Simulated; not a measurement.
Input:

AlV$_{2}$C:
```xyz
8
Lattice="2.8789 0.0000 0.0000 -1.4395 2.4932 0.0000 0.0000 0.0000 13.0219" Properties=species:S:1:pos:R:3 pbc="T T T"
Al     0.0000     1.6622     3.2555
Al     1.4395     0.8311     9.7664
V      0.0000     1.6622     7.6194
V      1.4395     0.8311     5.4025
V      1.4395     0.8311     1.1084
V      0.0000     1.6622    11.9135
C      0.0000     0.0000     0.0000
C      0.0000     0.0000     6.5110
```

This is the PBEsol-relaxed structure.

Problem. All from PBEsol in a plane-wave PAW code, unless another level is named. Estimate the electronic character.

Solution. metallic (no gap).

Problem. Next, the formation energy from the elements (no fitted shifts)?

Solution. -0.57 eV/atom.

Problem. What about the density of states at the Fermi level?

Solution. 0.62 states/eV per atom (mean over ±0.08 eV).

Space group P6_3/mmc. The cell was relaxed with PBEsol under the symmetry of its start; of distortions, only those at the zone centre were tested. The run is not spin-polarised. The references are the lowest solids computed at this level, not always the standard phases.

Potentials: the earlier of the program's two PAW sets. The files were generated under PBE; for other functionals the program regenerates the frozen cores, and for LDA and PBEsol the local potential too.
